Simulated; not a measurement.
A run. Input:

Input:
```yaml
crystal:
  lattice:
    - [0.0, 2.5453878495, 2.5453878495]
    - [2.5453878495, 0.0, 2.5453878495]
    - [2.5453878495, 2.5453878495, 0.0]
  atoms:
    - { symbol: Yb, position: [0.0, 0.0, 0.0] }
kpoints:
  mp_grid: { grid: [14, 14, 14] }
basis: { xc_grid: 2 }
hamiltonian:
  xc: pbe
  dispersion: d3bj
  pseudopotentials: { paw: { folder: ./paw }, kind: paw }
scf:
  occupations: { method: gaussian, width: 0.1 }
relax:
  f_tol: 0.01
  max_steps: 60
  cell: { stress_tol: 0.008 }
output: { eigenvalues: true }
```

Output (shortened):

```
Pseudopotential: Yb, paw, valence charge 24
Functional definition: PBE
Crystal: 1 atoms, lattice volume = 32.983 Å³
Basis set: ecut = 420 eV, 645 PW (Γ), exchange–correlation on 50×50×50 points (8 copies of the dense FFT grid, shifted against one another)
Bands: 16, of which v1, the nominal top of the filled ones, is band 12 counted from 1 (11 counted from 0)
Symmetry: 48 space group operations
Space group: Fm-3m (ITA 225), of the structure as read, at distance tolerance 3.2e-5 Å
k-points: 104 of 2744
SCF iter   1: F=—  HF=-13795.733782 eV  |F-HF|=—  |Δ(HF+E_count)|=         —  Δρ=4.75e-2  dr2=5.17e-1  ethr=3.10e-3  ⟨swp⟩=6.0  Hψ=9560  notcnv=0
preconditioner: auto → Kerker (q_TF=auto, 2.587 Å⁻¹)
SCF iter   2: F=—  HF=-13795.684987 eV  |F-HF|=—  |Δ(HF+E_count)|=   4.88e-2  Δρ=5.42e-3  dr2=9.92e-3  ethr=2.15e-3  ⟨swp⟩=3.0  Hψ=3989  notcnv=0
SCF iter   3: F=—  HF=-13795.684420 eV  |F-HF|=—  |Δ(HF+E_count)|=   5.66e-4  Δρ=7.97e-3  dr2=1.75e-2  ethr=4.13e-5  ⟨swp⟩=2.2  Hψ=3146  notcnv=0
SCF iter   4: F=—  HF=-13795.681747 eV  |F-HF|=—  |Δ(HF+E_count)|=   2.67e-3  Δρ=2.59e-3  dr2=2.53e-3  ethr=4.13e-5  ⟨swp⟩=2.7  Hψ=2427  notcnv=0
SCF iter   5: F=—  HF=-13795.681384 eV  |F-HF|=—  |Δ(HF+E_count)|=   3.63e-4  Δρ=1.22e-3  dr2=6.73e-4  ethr=1.06e-5  ⟨swp⟩=2.1  Hψ=2635  notcnv=0
SCF iter   6: F=—  HF=-13795.681478 eV  |F-HF|=—  |Δ(HF+E_count)|=   9.44e-5  Δρ=1.41e-3  dr2=5.57e-4  ethr=2.81e-6  ⟨swp⟩=2.9  Hψ=2925  notcnv=0
SCF iter   7: F=—  HF=-13795.681425 eV  |F-HF|=—  |Δ(HF+E_count)|=   5.32e-5  Δρ=2.50e-4  dr2=1.49e-5  ethr=2.32e-6  ⟨swp⟩=1.0  Hψ=1693  notcnv=0
SCF iter   8: F=—  HF=-13795.681426 eV  |F-HF|=—  |Δ(HF+E_count)|=   6.65e-7  Δρ=3.46e-5  dr2=3.80e-7  ethr=6.21e-8  ⟨swp⟩=2.1  Hψ=2742  notcnv=0
SCF iter   9: F=-13795.681426 eV  HF=-13795.681426 eV  |F-HF|=1.45e-9  |Δ(HF+E_count)|=   8.45e-9  Δρ=7.86e-6  dr2=2.67e-8  ethr=4.17e-10  ⟨swp⟩=9.3  Hψ=10750  notcnv=0
SCF 1 converged in 9 iterations: F = -13795.681426 eV  dr2 = 2.67e-8
relax step   1: F+E_penalty+E_count = -13795.68142555 eV  Δ(F+E_penalty+E_count) = +0.000e0 eV  max|allowed force component| = 0.000e0 eV/Å  Δτ_max = 0.0000 Å  P = -0.027 GPa  Ω = 32.983 Å³  (9 SCF iters, dr2 threshold 1.00e-7 eV, accepted)
Crystal: 1 atoms, lattice volume = 32.962 Å³
iter 1 solved again at ethr=4.84e-8 eV; its pass at ethr=3.10e-3 eV (dr2=1.16e-5 eV) is discarded
SCF iter   1: F=—  HF=-13795.681435 eV  |F-HF|=—  |Δ(HF+E_count)|=         —  Δρ=1.71e-4  dr2=6.70e-6  ethr=4.84e-8  ⟨swp⟩=2.6  Hψ=10321  notcnv=0
preconditioner: auto → Kerker (q_TF=auto, 2.588 Å⁻¹)
SCF iter   2: F=—  HF=-13795.681436 eV  |F-HF|=—  |Δ(HF+E_count)|=   4.38e-7  Δρ=7.73e-5  dr2=1.46e-6  ethr=2.79e-8  ⟨swp⟩=1.0  Hψ=1679  notcnv=0
SCF iter   3: F=—  HF=-13795.681436 eV  |F-HF|=—  |Δ(HF+E_count)|=   2.48e-7  Δρ=9.25e-6  dr2=3.93e-8  ethr=6.08e-9  ⟨swp⟩=1.8  Hψ=2276  notcnv=0
SCF iter   4: F=—  HF=-13795.681436 eV  |F-HF|=—  |Δ(HF+E_count)|=   1.10e-8  Δρ=3.85e-6  dr2=6.93e-9  ethr=1.64e-10  ⟨swp⟩=2.2  Hψ=2979  notcnv=0
iter 5 did not close the SCF: its close was put off for the readings that it lacked (scf_convergence_deferred on its scf_iter line)
SCF iter   5: F=-13795.681436 eV  HF=-13795.681436 eV  |F-HF|=1.52e-9  |Δ(HF+E_count)|=  7.68e-10  Δρ=2.66e-6  dr2=1.71e-9  ethr=2.89e-11  ⟨swp⟩=2.1  Hψ=2917  notcnv=0
SCF iter   6: F=-13795.681436 eV  HF=-13795.681436 eV  |F-HF|=3.44e-10  |Δ(HF+E_count)|=  1.40e-10  Δρ=5.79e-7  dr2=1.59e-10  ethr=7.14e-12  ⟨swp⟩=4.5  Hψ=7498  notcnv=0
SCF 2 converged in 6 iterations: F = -13795.681436 eV  dr2 = 1.59e-10
relax step   2: F+E_penalty+E_count = -13795.68143564 eV  Δ(F+E_penalty+E_count) = -1.009e-5 eV  max|allowed force component| = 0.000e0 eV/Å  Δτ_max = 0.0000 Å  P = -0.014 GPa  Ω = 32.962 Å³  energy of the carried Pulay correction = +7.472e-6 eV  (6 SCF …
Crystal: 1 atoms, lattice volume = 32.941 Å³
iter 1 solved again at ethr=4.88e-8 eV; its pass at ethr=3.10e-3 eV (dr2=1.17e-5 eV) is discarded
SCF iter   1: F=—  HF=-13795.681444 eV  |F-HF|=—  |Δ(HF+E_count)|=         —  Δρ=1.72e-4  dr2=6.72e-6  ethr=4.88e-8  ⟨swp⟩=2.6  Hψ=10334  notcnv=0
preconditioner: auto → Kerker (q_TF=auto, 2.588 Å⁻¹)
SCF iter   2: F=—  HF=-13795.681445 eV  |F-HF|=—  |Δ(HF+E_count)|=   4.67e-7  Δρ=7.65e-5  dr2=1.39e-6  ethr=2.80e-8  ⟨swp⟩=1.0  Hψ=1679  notcnv=0
SCF iter   3: F=—  HF=-13795.681444 eV  |F-HF|=—  |Δ(HF+E_count)|=   6.45e-7  Δρ=7.91e-6  dr2=2.55e-8  ethr=5.77e-9  ⟨swp⟩=1.9  Hψ=2369  notcnv=0
SCF iter   4: F=—  HF=-13795.681444 eV  |F-HF|=—  |Δ(HF+E_count)|=   1.09e-8  Δρ=4.16e-6  dr2=6.78e-9  ethr=1.06e-10  ⟨swp⟩=2.6  Hψ=3273  notcnv=0
iter 5 did not close the SCF: its close was put off for the readings that it lacked (scf_convergence_deferred on its scf_iter line)
SCF iter   5: F=-13795.681444 eV  HF=-13795.681444 eV  |F-HF|=1.82e-12  |Δ(HF+E_count)|=  6.18e-10  Δρ=1.50e-6  dr2=4.39e-10  ethr=2.83e-11  ⟨swp⟩=2.4  Hψ=2823  notcnv=0
SCF iter   6: F=-13795.681444 eV  HF=-13795.681444 eV  |F-HF|=2.55e-11  |Δ(HF+E_count)|=  2.36e-11  Δρ=3.12e-7  dr2=5.86e-11  ethr=1.83e-12  ⟨swp⟩=4.8  Hψ=8169  notcnv=0
SCF 3 converged in 6 iterations: F = -13795.681444 eV  dr2 = 5.86e-11
relax step   3: F+E_penalty+E_count = -13795.68144413 eV  Δ(F+E_penalty+E_count) = -8.490e-6 eV  max|allowed force component| = 0.000e0 eV/Å  Δτ_max = 0.0000 Å  P =  0.000 GPa  Ω = 32.941 Å³  energy of the carried Pulay correction = +1.506e-5 eV  (6 SCF …
Crystal: 1 atoms, lattice volume = 32.941 Å³
iter 1 solved again at ethr=7.92e-9 eV; its pass at ethr=3.10e-3 eV (dr2=1.90e-6 eV) is discarded
SCF iter   1: F=—  HF=-13795.681432 eV  |F-HF|=—  |Δ(HF+E_count)|=         —  Δρ=1.34e-6  dr2=1.93e-10  ethr=7.92e-9  ⟨swp⟩=6.7  Hψ=18861  notcnv=0
preconditioner: auto → Kerker (q_TF=auto, 2.588 Å⁻¹)
SCF iter   2: F=—  HF=-13795.681434 eV  |F-HF|=—  |Δ(HF+E_count)|=   1.43e-6  Δρ=1.26e-6  dr2=3.15e-10  ethr=8.06e-13 (applied; sched 1.00e-12)  ⟨swp⟩=4.6  Hψ=5486  notcnv=0
SCF iter   3: F=—  HF=-13795.681434 eV  |F-HF|=—  |Δ(HF+E_count)|=  9.64e-11  Δρ=4.06e-7  dr2=7.45e-11  ethr=1.00e-12  ⟨swp⟩=2.0  Hψ=2917  notcnv=0
SCF iter   4: F=—  HF=-13795.681434 eV  |F-HF|=—  |Δ(HF+E_count)|=  2.55e-11  Δρ=8.91e-8  dr2=2.85e-12  ethr=3.11e-13 (applied; sched 1.00e-12)  ⟨swp⟩=2.0  Hψ=2912  notcnv=0
SCF iter   5: F=—  HF=-13795.681434 eV  |F-HF|=—  |Δ(HF+E_count)|=  7.28e-12  Δρ=4.37e-8  dr2=4.86e-13  ethr=1.19e-14 (applied; sched 1.00e-12)  ⟨swp⟩=2.3  Hψ=2987  notcnv=0
iter 6 did not close the SCF: its close was put off for the readings that it lacked (scf_convergence_deferred on its scf_iter line)
SCF iter   6: F=-13795.681434 eV  HF=-13795.681434 eV  |F-HF|=0.00e0  |Δ(HF+E_count)|=  3.64e-12  Δρ=1.44e-8  dr2=1.12e-13  ethr=2.03e-15 (applied; sched 1.00e-12)  ⟨swp⟩=2.6  Hψ=2445  notcnv=0
iter 7 did not close the SCF: its close was put off for the readings that it lacked (scf_convergence_deferred on its scf_iter line)
SCF iter   7: F=-13795.681434 eV  HF=-13795.681434 eV  |F-HF|=1.82e-12  |Δ(HF+E_count)|=  1.82e-12  Δρ=3.97e-9  dr2=4.63e-15  ethr=1.07e-15 (applied; sched 1.00e-12)  ⟨swp⟩=1.1  Hψ=1674  notcnv=0
iter 8 did not close the SCF: its close was put off for the readings that it lacked (scf_convergence_deferred on its scf_iter line)
SCF iter   8: F=-13795.681434 eV  HF=-13795.681434 eV  |F-HF|=1.82e-12  |Δ(HF+E_count)|=    0.00e0  Δρ=5.67e-10  dr2=8.28e-17  ethr=1.07e-15 (applied; sched 1.00e-12)  ⟨swp⟩=1.0  Hψ=1667  notcnv=0
iter 9 did not close the SCF: its close was put off for the readings that it lacked (scf_convergence_deferred on its scf_iter line)
SCF iter   9: F=-13795.681434 eV  HF=-13795.681434 eV  |F-HF|=1.82e-12  |Δ(HF+E_count)|=    0.00e0  Δρ=3.62e-10  dr2=4.24e-17  ethr=1.07e-15 (applied; sched 1.00e-12)  ⟨swp⟩=1.1  Hψ=1707  notcnv=0
SCF iter  10: F=-13795.681434 eV  HF=-13795.681434 eV  |F-HF|=1.82e-12  |Δ(HF+E_count)|=  1.82e-12  Δρ=1.83e-10  dr2=1.53e-17  ethr=1.00e-12  ⟨swp⟩=3.7  Hψ=6518  notcnv=0
SCF 4 converged in 10 iterations: F = -13795.681434 eV  dr2 = 1.53e-17
relax step   4: F+E_penalty+E_count = -13795.68143353 eV  Δ(F+E_penalty+E_count) = +1.060e-5 eV  max|allowed force component| = 0.000e0 eV/Å  Δτ_max = 0.0000 Å  P =  0.000 GPa  Ω = 32.941 Å³  stress off target by 3.67e-4 GPa  SCF on the basis re-selected at …
basis re-selected at this cell: Δ(F+E_penalty+E_count) = +1.060e-5 eV, ΔP =  0.000 GPa vs the last step
SCF converged after 10 iterations
Stability not checked: this state was not tested for a lower state beside it, because too few of the mixer's solves of this state at the end of the SCF gave a …
Free energy (F): -13795.681434 eV
Harris-Foulkes:  -13795.681434 eV  (|F-HF|=1.82e-12)
Internal energy: -13795.676502 eV  (E = F + TS)
E sigma→0 (E₀):  -13795.678968 eV
Entropy (-TS):   -0.004932 eV (-4.932 meV/atom)
Fermi energy:    11.568864 eV
--- Per-component energies (eV) ---
  E_band       = 21.583423
  E_kinetic    = 343.960002
  E_local      = -6488.167534  (includes V_loc(G=0)·N_el)
  E_nonlocal   = 954.303267
  E_hartree    = 2813.709314
  E_xc         = -160.714948
  E_vxc        = -186.880755  (∫ρ·V_xc dr)
  E_paw        = -7521.887560  (= ΣΔE_a)
  E_vpaw       = -229.050191  (= ΣTr[D̂ρ^β])
  E_aug_tail   = 0.000006  (compensation charges beyond the density's cutoff)
  E_ewald      = -3736.544344
  E_disp       = -0.334705  (pairwise vdW)
  E_smearing   = -0.004932  (= −TS)
  E_closure    = 0.000000  (closes the sum)
  Σ components = -13795.681434   (vs F -13795.681434, Δ=0.00e0)
  [band-id]    e_kinetic+e_local+e_nonlocal+2·e_hartree+e_vxc+e_vpaw+e_augmentation_tail = 21.583423   (vs E_band 21.583423, Δ=3.91e-7)
--- Forces (eV/Å), atoms counted from 1 ---
  atom   1  Yb     0.00000000     0.00000000     0.00000000
  max |Σ_I F_I| component: 0.0 eV/Å
--- Stress (GPa, compression-positive) ---
       -0.000367       0.000000       0.000000
        0.000000      -0.000367       0.000000
        0.000000       0.000000      -0.000367
  P = ⅓ Tr σ = -0.0004 GPa (-0.004 kbar)
--- Band table (eV; the first three rows and the last of 104) ---
  k-point 0: bands = ["-40.0284", "-12.1624", "-12.1624", "-12.1624", "6.2013", "11.0366", "11.1490", "11.1490", "11.1490", "11.2616", "11.2616", "11.2616", "14.5158", "14.5158", "14.5158", "16.8485"]
  k-point 1: bands = ["-40.0271", "-12.1862", "-12.1655", "-12.1655", "6.3317", "11.0377", "11.1464", "11.1524", "11.1524", "11.2535", "11.2535", "11.2618", "14.3434", "14.5844", "14.5844", "16.7632"]
  k-point 2: bands = ["-40.0237", "-12.2521", "-12.1740", "-12.1740", "6.7102", "11.0415", "11.1391", "11.1616", "11.1616", "11.2328", "11.2328", "11.2624", "13.9176", "14.7390", "14.7390", "16.6080"]
  k-point 103: bands = ["-39.9951", "-12.4897", "-12.4310", "-12.3322", "10.9905", "11.1073", "11.1443", "11.1461", "11.1706", "11.1819", "11.2174", "11.4799", "12.2137", "12.6558", "14.8522", "19.0920"]
--- Relaxed structure (3 steps of the walk, 3 accepted, 1 SCFs on fresh bases) ---
  F+E_penalty+E_count = -13795.68143353 eV   max|allowed force component| = 0.000e0 eV/Å   (the final SCF, on the basis selected at the relaxed cell)
  cell:  # Å, volume = 32.9413 Å³
    - [0.0, 2.544312353808096, 2.544312353808096]
    - [2.544312353808096, 0.0, 2.544312353808096]
    - [2.544312353808096, 2.544312353808096, 0.0]
  atoms:
    - { symbol: Yb, position: [0.0, 0.0, 0.0] }
```

Cost: very roughly 13 core-seconds on shared cores.

The PBE+D3(BJ) relaxation kept the symmetry of its start. The run is not spin-polarised. The 4f shell is in the valence. No Hubbard U is applied. The pairwise dispersion correction was not fitted to metals. Scalar-relativistic: spin–orbit coupling is off unless named, which matters more the heavier the elements.

Potentials: the earlier of the program's two PAW sets.

The program is a plane-wave DFT code.
